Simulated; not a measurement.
## Ideal shear of a crystal plane in Nb2O5

Level of theory: DFT r2SCAN, scalar-relativistic, plane waves, PAW. Settings: plane waves to 500 eV, k-mesh 6×6×2 (Γ-centred), Gaussian smearing 0.05 eV. No spin polarisation. Energies are free energies at this smearing, counted from the undisturbed cell; pressure is positive in compression.

Zero of the scan (relaxed at this level; it needn't be the usual structure):

```
Nb O
1.0
     0.05359    0.00000   -3.98238
     0.00000    3.82386    0.00000
    12.89494    0.00000    0.01538
Nb O
4 10
Direct
  0.06651 0.00000 0.78045
  0.06651 0.50000 0.28045
  0.93349 0.00000 0.07315
  0.93349 0.50000 0.57315
  0.51206 0.00000 0.77801
  0.51206 0.50000 0.27801
  0.48794 0.00000 0.07559
  0.48794 0.50000 0.57559
  0.00000 0.00000 0.92680
  0.00000 0.50000 0.42680
  0.99603 0.00000 0.61159
  0.99603 0.50000 0.11159
  0.00397 0.00000 0.24201
  0.00397 0.50000 0.74201
```

The cut lies on the cell's a–b face, a (1 0 0) plane (indices in the standard cell, whose axes needn't be the Cartesian ones shown) of area 15.23 Å², between layers 1.89 Å apart. Vector c is tilted by f times 1·a − 1·b (length 5.521 Å) with the atoms' Cartesian places fixed: one unrelaxed fault a cell. The traction is dγ/du, the slope of γ against the slip u in Å.

```
     f  γ (mJ/m²) traction (GPa)
0.0000          0             0.0
0.0833        198             8.5
0.1667        824            18.7
0.2500       1814            22.4
0.3333       2720            16.1
0.4167       3284             8.8
0.5000       3555             3.1
0.5833       3557            -3.4
0.6667       3193           -13.1
0.7500       2336           -23.5
0.8333       1176           -24.6
0.9167        276           -12.9
```

Read off the first barrier and the stress needed to climb it, and compare with Frenkel's sinusoid.

The traction changes sign between f = 0.500 and 0.583, so by linear interpolation the first maximum lies at f = 0.540, a slip of 2.98 Å, with γ ≈ 3593 mJ/m², which stands in for the unstable fault energy γ_us, and the steepest sampled slope before it is 22.4 GPa. A sinusoid γ = γ_us sin²(πu/λ) with its maximum there has λ = 5.96 Å and a largest slope πγ_us/λ = 18.9 GPa (1 mJ/m² per Å = 0.01 GPa). 

Is there a metastable fault on this line?

Apart from points where γ returns to about zero, no local minimum shows among the samples, so at this sampling the line offers no fault for a dislocation to split on; a fault can still lie off the line.

The cut is rigid; relaxing the faces lowers these energies and usually the stresses.

Cost: 12 runs of about 8.6 core-minutes in all, on Intel Xeon 6975P-C (Granite Rapids) (shared hosts).